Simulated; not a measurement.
**BeRe: settings compared**

input.yaml:

```yaml
crystal:
  lattice:
    - [1.50007182, 2.59819959, 0.0]
    - [-1.50007182, 2.59819959, 0.0]
    - [0.0, 0.0, 4.87220691]
  atoms:
    - { symbol: Be, position: [0.33333, 0.33334, 0.0] }
    - { symbol: Be, position: [0.66666, 0.66667, 0.5] }
    - { symbol: Re, position: [0.33333, 0.33334, 0.3773] }
    - { symbol: Re, position: [0.66666, 0.66667, 0.8773] }
  symmetry: { tolerance: 0.0003 }
kpoints:
  mp_grid: { grid: [7, 7, 4], shift: [0, 0, 0] }
magnetization:
  spin_polarized: false
scf:
  occupations: { method: fermi_dirac }
hamiltonian:
  pseudopotentials: { kind: paw }
  xc: pbe
basis:
  ecutwfc: 420
output:
  forces: true
  stress: true
  eigenvalues: true
```

Run with:

```bash
dft run input.yaml --threads 1 --pin off --max-ram 2560MiB --backend cpu --events-out ev --progress --plain --runs-dir out
```

Origin of the cell: a known structure type with other elements, at an estimated volume, so it need not be a known compound.

The smearing width isn't typed, so it takes its default of 0.1 eV.

Output of this run (shortened):

```
Warning: the atoms were moved onto the symmetric positions of the space group found under crystal.symmetry.tolerance 3.0e-4 (fractional; no operation is sought that the atoms, as they stand i […]
Pseudopotentials: kind: paw
Pseudopotential: Be, paw, valence charge 2, recommended cutoff 420 eV (normal), Be.paw
Pseudopotential: Re, paw, valence charge 15, recommended cutoff 420 eV (normal), Re.paw
Functional definition: PBE
  exchange = pbe_x(kappa = kappa, mu = beta*pi^2/3)
  correlation = pbe_c(beta = beta)
Crystal: 4 atoms, lattice volume = 37.979 Å³
Basis set: ecut = 420 eV, 713 PW (Γ), exchange–correlation on 48×48×72 points (8 copies of the dense FFT grid, shifted against one another)
Bands: 21, of which v1, the nominal top of the filled ones, is band 17 counted from 1 (16 counted from 0)
Symmetry: 12 space group operations
Space group: P63mc (ITA 186), of the structure as read, at distance tolerance 1.0e-3 Å
[… 5 lines left out …]
Initial density: superposition of atomic densities (neutral atoms: chi_scale 0, normalization atom), corrected by the library's trained network
Functional: x = pbe(κ = 0.804, μ = 0.219515), c = pbe(β = 0.066725)
SCF iter   1: F=—  HF=-21907.446364 eV  Δρ=1.16e-2  dr2=1.84e-2
SCF iter   2: F=—  HF=-21907.448183 eV  Δρ=6.88e-3  dr2=7.84e-3
SCF iter   3: F=—  HF=-21907.446375 eV  Δρ=9.33e-4  dr2=2.10e-4
SCF iter   4: F=—  HF=-21907.446298 eV  Δρ=3.61e-4  dr2=4.17e-5
SCF iter   5: F=—  HF=-21907.446328 eV  Δρ=5.80e-5  dr2=1.33e-6
SCF iter   6: F=-21907.446328 eV  HF=-21907.446328 eV  Δρ=1.14e-5  dr2=3.72e-8
SCF 1 converged in 6 iterations: F = -21907.446328 eV  dr2 = 3.72e-8
SCF converged after 6 iterations
Free energy (F): -21907.446328 eV
Harris-Foulkes:  -21907.446328 eV  (|F-HF|=4.38e-9)
Internal energy: -21907.371583 eV  (E = F + TS)
E sigma→0 (E₀):  -21907.408955 eV
Entropy (-TS):   -0.074745 eV (-18.686 meV/atom)
Fermi energy:    21.854541 eV
--- Per-component energies (eV) ---
  E_band       = -153.301308
  E_kinetic    = 1172.952261
  E_local      = -1850.535800  (includes V_loc(G=0)·N_el)
  E_nonlocal   = 124.297114
  E_hartree    = 681.030848
  E_xc         = -859.029984
  E_vxc        = -664.627889  (∫ρ·V_xc dr)
  E_paw        = -17444.409690  (= ΣΔE_a)
  E_vpaw       = -297.444869  (= ΣTr[D̂ρ^β])
  E_aug_tail   = -0.000159  (compensation charges beyond the density's cutoff)
  E_ewald      = -3731.676171
  E_smearing   = -0.074745  (= −TS)
  Σ components = -21907.446328   (vs F -21907.446328, Δ=0.00e0)
--- Forces (eV/Å), atoms counted from 1 ---
  atom   1  Be    -0.000000     0.000000    -0.258915
  atom   2  Be    -0.000000    -0.000000    -0.258915
  atom   3  Re     0.000000     0.000000     0.258860
  atom   4  Re     0.000000     0.000000     0.258860
  max |Σ_I F_I| component: 1.11e-4 eV/Å
--- Stress (GPa, compression-positive) ---
      148.777225      -0.000000      -0.000000
        0.000000     148.777225       0.000000
        0.000000      -0.000000     132.720053
  P = ⅓ Tr σ = 143.4248 GPa (1434.248 kbar)
```

The same input was run again with these changes:

1. `scf.eigensolver.kind` default → davidson; `basis.precision` default → f64; `hamiltonian.dispersion` default → d3bjatm; `hamiltonian.xc` pbe → revpbe
2. `scf.eigensolver.kind` default → davidson; `accuracy` default → high
3. `basis.xc_grid` default → 2; `scf.occupations.method` fermi_dirac → methfessel_paxton; `scf.occupations.width` default → 0.05
4. `scf.mixing` default → { algorithm: broyden, beta: 1.0, ndim: 1, preconditioner: none }; `scf.max_iter` default → 100

```
 run        end  SCF iterations  P (GPa)  max force component (eV/Å)  moment (μB)  ΔE(σ→0) (meV/atom)
base  converged               6   143.42                       0.259            –                   0
   1  converged               6   129.79                       0.269            –                   –
   2  converged               8   143.43                       0.259            –                0.00
   3  converged               6   143.23                       0.325            –                1.15
   4  converged               8   143.43                       0.259            –                0.00
```

Energies are compared only where functional, datasets, charge and starting cell are the same.

Caveats of the base run: no moments, though an odd count or open d shells may carry them; no spin-orbit coupling, though heavy elements are present; the given cell is far from equilibrium, with atoms too close or a volume far off; the k mesh is coarse if the cell is a metal.

Run 1: forces of this functional can be a tenth off on datasets made under PBE.

Time of the base run: 2 s of wall time on 1 CPU thread(s) of a shared host, from the program's own first density.
